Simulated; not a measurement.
CuCl:
```cif
data_ClCu
_chemical_formula_sum 'Cu1 Cl1'
_space_group_name_H-M_alt 'P 1'
_space_group_IT_number 1
_cell_length_a 3.78809
_cell_length_b 3.78809
_cell_length_c 3.78809
_cell_angle_alpha 60.000
_cell_angle_beta 60.000
_cell_angle_gamma 60.000
loop_
_space_group_symop_operation_xyz
  'x, y, z'
loop_
_atom_site_label
_atom_site_type_symbol
_atom_site_fract_x
_atom_site_fract_y
_atom_site_fract_z
_atom_site_occupancy
Cu1 Cu 0.50000 0.50000 0.50000 1
Cl1 Cl 0.25000 0.25000 0.25000 1
```

Relaxed with r²SCAN. r²SCAN (plane waves, PAW) gives a gap of 0.97 eV.

Question: What gap does HSE06 give on the same cell (PAW)?

Answer: 2.41 eV, 1.44 eV more. The hybrid was solved on a coarser mesh and at special points; its gap is the smallest among all of these.

```tsv
k	v1 r²SCAN	c1 r²SCAN	v1 HSE06	c1 HSE06
Γ	0.00	0.97	0.00	2.41
X	-1.18	3.65	[?]	[?]
L	-0.60	3.35	[?]	[?]
W	-0.84	5.29	[?]	[?]
K	-0.94	4.49	[?]	[?]
```

Question: Top valence (v1) and lowest conduction level (c1) in eV from each method's valence maximum (which need not be a listed point): supply the withheld HSE06 values.

Answer: 
- W, v1 HSE06: -1.08
- W, c1 HSE06: 6.73
- X, v1 HSE06: -1.47
- X, c1 HSE06: 5.00
- L, v1 HSE06: -0.70
- L, c1 HSE06: 4.86
- K, v1 HSE06: -1.17
- K, c1 HSE06: 5.92

Cost on shared cores: the r²SCAN run (SCF on a 9×9×9 mesh, then bands and DOS) roughly 20 core-seconds, the HSE06 run (SCF on 7×7×7, then a few points) around 2.2 core-minutes (rough); the tasks are unlike.

Space group F-43m (zinc blende). Symmetry was held in the r²SCAN relaxation; phonons on a q-mesh show no instability. The run is not spin-polarised.

Potentials: the later of the program's two PAW sets.
